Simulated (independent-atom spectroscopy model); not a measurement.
**Angle-resolved photoemission from 1.1 nm SrTiO₃ on Si**

Simulated: angle-resolved photoelectron peak ratio of a uniform film on a substrate, with effective attenuation lengths from TPP-2M inelastic mean free paths (nominal band gaps) corrected for elastic scattering by the single-scattering albedo, Dirac-Hartree-Slater cross sections, magic-angle geometry in the dipole approximation. Angles are from the surface normal. Film SrTiO₃ (4.66 g/cm³) on Si (2.33 g/cm³), photon energy 1253.6 eV, peaks O 1s (film) and Si 2s (substrate).

Attenuation lengths: 1.31 nm for the film peak in the film, 1.87 nm for the substrate peak in the film and 2.33 nm in the substrate.

The ratio is R = R∞·[1 − exp(−d/(L_f cos θ))]/exp(−d/(L_s cos θ)), with L_f and L_s the first two lengths and R∞ = 1.702 the ratio of the bulk signals, which holds the third.

```
emission angle (°)  film/substrate ratio
                 0                  1.75
                10                  1.78
                20                  1.89
                30                  2.09
                40                  2.45
                45                  2.73
                50                  3.11
                55                  3.66
```
